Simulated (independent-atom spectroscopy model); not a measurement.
Calculated thin-foil intensities (RBEB ionisation, xraylib yields and rates) for an ideal detector. Only a fixed set of main lines is modelled (Kα, Kβ; from Sc Lℓ, Lη, Lα, Lβ1-4,6,15, Lγ1-3; from Gd Mα and Mβ, which are rough), and Siegbahn partners within 80 eV are merged at their weighted mean. Lines under 0.5 % are left out. Conditions: 100 keV beam, spectrum up to 10 keV.

Q: Every element of the compound shows at least one peak. Which elements are present, and in what ratio?

```
energy (keV)  relative intensity
       1.120                 3.0
       1.155                 1.1
       1.282                64.1
       1.317                27.1
       1.384                 3.8
       1.522                26.9
       1.570                 6.9
       2.377                 3.7
       2.519                 1.1
       2.696               100.0
       2.834                36.3
       2.906                 8.4
       2.923                0.69
       3.001                 6.7
       3.144                 2.5
       3.364                 1.4
       6.545                0.63
       7.411                14.2
       8.313                 1.1
       8.402                 5.9
       8.537                 1.5
       8.757                 2.4
       9.780                 1.0
```

In this model the signal per atom, relative to the largest, is 0.596 for the peak at 1.282, 1.00 for the peak at 1.522, 0.620 for the peak at 2.696.

A: YbAs₄Rh₆. Assignments: 1.120 As Lℓ, 1.155 As Lη, 1.282 As Lα1,2, 1.317 As Lβ1, 1.384 As Lβ3,4, 1.522 Yb Mα1,2, 1.570 Yb Mβ, 2.377 Rh Lℓ, 2.519 Rh Lη, 2.696 Rh Lα1,2, 2.834 Rh Lβ1, 2.906 Rh Lβ3,4, 2.923 Rh Lβ6, 3.001 Rh Lβ2,15, 3.144 Rh Lγ1, 3.364 Rh Lγ2,3, 6.545 Yb Lℓ, 7.411 Yb Lα1,2, 8.313 Yb Lβ4, 8.402 Yb Lβ1, 8.537 Yb Lβ3, 8.757 Yb Lβ2,15, 9.780 Yb Lγ1. Intensity over signal per atom gives As 64.1/0.596 ≈ 110, Yb 26.9/1.00 ≈ 27, Rh 100.0/0.620 ≈ 160, in the ratio 4 : 1 : 6.
